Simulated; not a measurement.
Input:

KYO2 (space group R-3m)

```yaml
crystal:
  lattice:
    - [1.71830, 0.99206, 6.14779]
    - [-1.71830, 0.99206, 6.14779]
    - [0.00000, -1.98412, 6.14779]
  atoms:
    - { symbol: K, position: [0.00000, 0.00000, 0.00000] }
    - { symbol: Y, position: [0.50000, 0.50000, 0.50000] }
    - { symbol: O, position: [0.22888, 0.22888, 0.22888] }
    - { symbol: O, position: [0.77112, 0.77112, 0.77112] }
```

In each cell atom 3 (O, nearest neighbour Y at 2.292 Å; its periodic images, 3.4 Å or more away, move with it) moves by s·(0.000, 0.000, 1.000) (along Cartesian z), the rest being held.

All values below come from PBEsol (plane waves to 420 eV, PAW, scalar-relativistic). k mesh 9×9×9 (Γ-centred), Fermi-Dirac smearing 0.05 eV. Energies are smeared free energies. KYO2 is run without spin polarisation. KYO2 was relaxed with its symmetry unable to fall. This structure of KYO2 comes from the Materials Project and wasn't matched to a measured cell, so whether it has been observed is unchecked. The zero of ΔE is the undisplaced structure.

The scan covers s from -0.690 to 0.690 Å in 11 points.

Question: Is this a single well or a double well?

Answer: A single well with its minimum at or next to zero displacement.

Question: Is the energy the same for displacements of ±0.690 Å, and if not, which side lies higher?

Answer: Not even: the negative side lies higher at ±0.690 Å. With its periodic images moving along, the atom's site symmetry in this cell is 3m.

Question: What is the force constant k = d²E/ds² of this move at s = 0?

Answer: 9.13 eV/Å².

(For displaced atoms, the force is minus the slope of the energy, and its curvature is a force constant, which sets phonon frequencies.)
